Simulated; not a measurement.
Te$_{2}$Mo (P6_3/mmc), relaxed with PBE+D3(BJ) (plane waves, PAW): a = b = 3.4966 Å, c = 13.7001 Å, α = β = 90.00°, γ = 120.00°.

| Quantity | Result |
|---|---|
| gap (eV) | 0.59 |
| ΔH_f (eV/atom) | -0.26 |
| highest Γ mode, no LO–TO term (cm⁻¹) | 290 |
| electron conductivity mass (mₑ) | 0.45 |

The same phase is relaxed and computed with r²SCAN+D4 in the same code. What are the cell and these values now?

a = b = 3.5464 Å, c = 14.2560 Å, α = β = 90.00°, γ = 120.00°.

gap (eV): 0.91
ΔH_f (eV/atom): -0.31
highest Γ mode, no LO–TO term (cm⁻¹): 293
electron conductivity mass (mₑ): 0.53

All cells were relaxed under the symmetry of their starts (and spin orders); stability against distortions was not tested throughout. Rows with no word on spin ran without spin polarisation. Scalar-relativistic: spin–orbit coupling is off unless named, which matters more the heavier the elements.

Potentials: the later of the program's two PAW sets.

The program is a plane-wave DFT code.

Formation energies count from the lowest solids of the elements computed at the same level, not from gases.
